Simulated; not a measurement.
Relaxed TiPbO₃ (tetragonal-perovskite type, space group P4mm):

```
TiPbO3
1.0
    7.67684     0.00000     0.00000
    0.00000     3.83842     0.00000
    0.00000     0.00000     4.78436
Ti Pb O
2 2 6
Direct
  0.25000   0.50000   0.48117
  0.75000   0.50000   0.48117
  0.00000   0.00000   0.04019
  0.50000   0.00000   0.04019
  0.25000   0.50000   0.84483
  0.75000   0.50000   0.84483
  0.25000   0.00000   0.36990
  0.75000   0.00000   0.36990
  0.00000   0.50000   0.36990
  0.50000   0.50000   0.36990
```

The atoms are displaced by Q × the pattern below (from a DFPT mode at X = (0.5, 0.0, 0.0), largest move 1; Q in Å), at fixed cell. (q is in reciprocal vectors of the primitive cell; the cell shown is doubled to hold the pattern.)

```csv
atom,x,y,z
Ti1,0.000,0.000,-0.206
Ti2,0.000,0.000,0.206
Pb3,-0.025,0.000,0.000
Pb4,0.025,0.000,0.000
O5,0.000,0.000,0.268
O6,0.000,0.000,-0.268
O7,0.000,0.000,0.150
O8,0.000,0.000,-0.150
O9,1.000,0.000,0.000
O10,-1.000,0.000,0.000
```

Calculation: PBE (plane waves to 420 eV, PAW, scalar-relativistic). k mesh 5×9×7 (Γ-centred), Fermi-Dirac smearing 0.05 eV. The energy includes the smearing's −TS. Left out: 6 of 13 points, with atoms too close for the PAW data. Spin-orbit coupling is left out, though Pb is heavy. The PAW data are the program's earlier set. TiPbO3 is run without spin polarisation. TiPbO3 was relaxed with its symmetry unable to fall. ΔE is measured from the undisplaced structure.

| Q (Å) | ΔE (eV/cell) |
|---|---|
| -0.090 | 0.2214 |
| -0.030 | 0.0243 |
| 0.030 | 0.0243 |
| 0.090 | 0.2214 |

Q: Which DFPT wavenumber at X = (0.5, 0.0, 0.0) belongs to this mode?
A) 610 cm⁻¹
B) 445 cm⁻¹
C) 54 cm⁻¹
D) 173 cm⁻¹

A: A, 610 cm⁻¹. The curvature of the scan gives 610 cm⁻¹

(For displaced atoms, the force is minus the slope of the energy, and its curvature is a force constant, which sets phonon frequencies.)
